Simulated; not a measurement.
In2O3 (corundum, R-3c), PBEsol in a plane-wave PAW code, all energies at zero smearing, with the estimated change up to a 700 eV cutoff added, with one set of potentials and settings (totals compare only within such a set). Cell of 10 atoms (4 In, 6 O): -25467.885 eV.

| element | reference phase | E (eV/atom) |
|---|---|---|
| In | I4/mmm, 1 atoms in the cell | -5525.4724 |
| O | C2/m, 4 atoms in the cell, spin-polarised | -558.3609 |

Formation energy per atom, worked out: (-25467.885 − 4×(-5525.4724) − 6×(-558.3609))/10 = -1.583 eV/atom (-153 kJ per mol of atoms), at 0 K, without zero-point energy or fitted corrections.

The workflow started from a Materials Project entry (that database holds measured and hypothetical structures alike); the Crystallography Open Database files this formula in space group No. 167, but the cells were not matched. It is not the phase usual at ambient conditions (space group No. 206). Symmetry was held in the PBEsol relaxation; its stability against distortions is not shown here. The references are the lowest solids computed at this level, not always the standard phases (solids in place of the gases).

Potentials: the earlier of the program's two PAW sets. The files were generated under PBE; for other functionals the program regenerates the frozen cores, and for LDA and PBEsol the local potential too.
